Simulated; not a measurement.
# Which starts lead to the lowest La2NO2 cell?

Theory: DFT PBE, scalar-relativistic, plane waves, PAW. Each cell gets a short relaxation within its symmetry: 420 eV, a coarse mesh through Γ, smearing of 0.2 eV, at most 16 steps to 0.08 eV/Å and 0.8 GPa. No spin polarisation. Energies are free energies per atom, good to about 0.1 eV/atom between metallic cells, end volumes are rough, and groups of ends are read at 0.1 Å.

The candidates are structure types from databases with the species swapped and cells proposed by chemical analogy, with guessed sizes.

```csv
#,made from,sites,V start (Å³/atom)
1,proposed by analogy (P-1),"La 2i, 2i; N 2i; O 2i, 2i",17.2
2,Bi2Se2O cell (P4/nmm),"La 2c, 2c; N 2b; O 2c, 2c",17.6
3,Tb2CdNi2 cell (Cmmm),La 4j; N 2a; O 4i,19.0
4,Mg2ZnP2 cell (P3m1),"La 1c, 1b; N 1a; O 1a, 1c",18.6
5,TbAl2Si2 cell (P-3m1),La 2d; N 1a; O 2d,20.6
6,Na2NiO2 cell (Immm),La 4i; N 2a; O 4j,16.5
7,PrB2Ru2 cell (Fddd),La 16g; N 8a; O 16f,18.8
8,proposed by analogy (P3m1),"La 1b, 1c; N 1b; O 1c, 1a",17.2
9,Cs2PtC2 cell (P-3m1),La 2d; N 1a; O 2c,18.1
10,Gd2Ni2Sn cell (Immm),La 4h; N 2a; O 4j,17.7
11,proposed by analogy (I4/mmm),La 4e; N 2a; O 4d,17.2
12,Nd2CdAu2 cell (P4/mbm),La 4g; N 2a; O 4h,18.9
13,EuIn2P2 cell (P6_3/mmc),La 4f; N 2a; O 4f,18.9
14,Sr2RuN2 cell (I4/mmm),La 4e; N 2b; O 4e,18.8
15,proposed by analogy (P-3m1),La 2d; N 1a; O 2d,17.2
16,Sr2NiN2 cell (I4mm),"La 2a, 2a; N 2a; O 2a, 2a",18.3
17,Ba2ZnN2 cell (I4/mmm),La 4e; N 2a; O 4e,18.9
18,Er2TeO2 cell (P6_3/mmc),La 4f; N 2b; O 4f,16.7
19,SiAg2P2 cell (I-42d),La 8d; N 4a; O 8d,17.2
20,Ca2MgPd2 cell (Immm),La 4j; N 2a; O 4h,21.6
21,Zr2Te2P cell (R-3m),La 6c; N 3a; O 6c,19.1
22,CaMn2Sb2 cell (P-3m1),La 2d; N 1b; O 2d,21.2
23,Nd2InGe2 cell (P4/mbm),La 4h; N 2a; O 4g,18.5
24,SrCo2As2 cell (I4/mmm),La 4d; N 2a; O 4e,16.6
25,Ce2SbO2 cell (C2/m),La 4i; N 2a; O 4h,16.7
26,Bi2TeO2 cell (Fmm2),La 8c; N 4a; O 8b,16.0
27,La2Ni2I cell (P-6m2),"La 2g; N 1f; O 1c, 1e",18.5
28,K2NiP2 cell (Cmcm),"La 4c, 4c; N 4a; O 8g",18.0
29,LaCo2B2 cell (I4/mmm),La 4e; N 2a; O 4d,18.0
```

Task: Rank the ends, and say which starts fall together.

Result: The lowest end has space group P-1 (No. 2) and 19.0 Å³/atom; only candidate 1 reaches it. The lowest start before relaxing, candidate 15, ends close behind. 1 other end lies within 0.1 eV/atom of it, so the top isn't resolved yet.

```tsv
#	E start (eV/atom)	E end (eV/atom)	end group	V end (Å³/atom)	finished	same end as
1	0.41	0.00	P-1	19.0	yes	-
5	0.25	0.08	P-3m1	17.1	yes	-
22	0.34	0.08	P-3m1	17.2	yes	5
15	0.09	0.08	P-3m1	17.1	yes	5
8	0.12	0.11	P3m1	16.9	yes	-
18	0.68	0.16	P6_3/mmc	17.5	yes	-
2	0.75	0.20	P4/nmm	17.0	yes	-
7	1.30	0.21	Fddd	18.6	yes	-
19	0.70	0.22	I-42d	18.2	yes	-
21	1.53	0.25	R-3m	22.5	yes	-
25	0.67	0.26	C2/m	19.5	yes	-
13	2.48	0.26	P6_3/mmc	22.5	yes	-
4	1.52	0.29	P3m1	17.0	yes	-
26	0.78	0.30	Fmm2	23.6	yes	-
12	1.30	0.39	P4/mbm	16.1	yes	-
11	0.78	0.40	I4/mmm	18.0	yes	-
6	2.19	0.40	I4/mmm	17.9	yes	11
29	0.65	0.40	I4/mmm	17.9	yes	11
17	1.39	0.44	I4/mmm	15.2	yes	-
16	1.22	0.44	I4/mmm	15.2	yes	17
14	1.17	0.44	I4/mmm	15.2	yes	17
10	1.90	0.51	Immm	15.8	yes	-
20	2.16	0.51	Immm	15.8	yes	10
28	2.71	0.62	Cmcm	17.6	stopped early	-
9	3.84	0.62	P-3m1	18.0	stopped early	-
3	1.17	0.64	Cmmm	16.7	yes	-
23	1.38	0.69	P4/mbm	15.2	yes	-
24	2.39	0.73	I4/mmm	17.3	yes	-
27	1.51	0.84	P-6m2	15.6	yes	-
```

Energies count from the lowest end; groups are read at 0.1 Å. Cells stopped early, at the step cap or the time limit, are upper bounds. Ends are matched loosely, so a merged end can be a slightly distorted copy, and ends listed apart can be strained forms of one structure.

A magnetic state wasn't ruled out in cells without spin, among them P-3m1, P3m1, P6_3/mmc. The runs shown took about 17 CPU minutes on Intel(R) Xeon(R) 6975P-C (Granite Rapids), a shared host. Some structure types and database cells were kept out of the candidates from the start, so a known form may be missing.
